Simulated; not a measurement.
Polymorphs of GaSb, each relaxed with r²SCAN (plane waves, PAW):

A: I-4m2, a = b = 5.4569 Å, c = 3.1520 Å, α = β = γ = 90.00°

B: P6_222, a = 4.3667 Å, b = 4.3667 Å, c = 9.4951 Å, α = 90.00°, β = 90.00°, γ = 120.00°

C: NiAs type (P6_3/mmc), a = b = 3.965 Å, c = 6.998 Å, α = β = 90.00°, γ = 120.00°

D: zinc blende (F-43m), a = 6.131 Å, b = 6.131 Å, c = 6.131 Å, α = 90.00°, β = 90.00°, γ = 90.00°

E: rock salt (Fm-3m), a = b = c = 5.739 Å, α = β = γ = 90.00°

Q: Order them by energy per atom at 0 K (lowest first) at the level r²SCAN.

A: D (+0 meV/atom), B (+168 meV/atom), E (+295 meV/atom), A (+304 meV/atom), C (+323 meV/atom)

Q: Give each one's gap.

A: A no gap; B no gap; C no gap; D 0.42 eV; E no gap.

Typed or built starts, not in the databases checked: B; C; E. Not the usual ambient phase: A; B; C; E. All cells were relaxed under the symmetry of their starts (and spin orders); stability against distortions was not tested throughout. Scalar-relativistic: spin–orbit coupling is off unless named, which matters more the heavier the elements.

Energies hold the estimated change up to a 700 eV cutoff; steps of a few meV lie near the error of the meshes.

Potentials: the later of the program's two PAW sets.
